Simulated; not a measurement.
Here is the system:

SrClF:
```
SrClF
1.0
    4.16648     0.00000     0.00000
    0.00000     4.16648     0.00000
    0.00000     0.00000     7.05526
Sr F Cl
2 2 2
Direct
  0.50000   0.00000   0.20018
  0.00000   0.50000   0.79982
  0.00000   0.00000   0.00000
  0.50000   0.50000   0.00000
  0.50000   0.00000   0.64378
  0.00000   0.50000   0.35622
```

This is the PBE-relaxed structure. Tensor components refer to the Cartesian frame of this cell.

Task: All from PBE in a plane-wave PAW code, unless another level is named. Predict the hole effective mass, band 1 of 2 at the edge.

Result: 2.3 along x, 7.3 along z (mₑ).

Task: What about the weight of the valence-edge state by species (Voronoi cells)?

Result: Cl 93 %, F 4 %, Sr 3 %.

Task: And the weight of the conduction-edge state by species (Voronoi cells)?

Result: Sr 46 %, Cl 38 %, F 16 %.

Space group P4/nmm. The workflow started from an entry of the Crystallography Open Database (COD). Its standing as an ambient phase is unchecked. Symmetry was held in the PBE relaxation; its stability against distortions is not shown here. Spin–orbit coupling is left out wherever it is not named.

Potentials: the later of the program's two PAW sets.

Edges and masses are those of Kohn–Sham bands, whose gap is no quasiparticle gap.
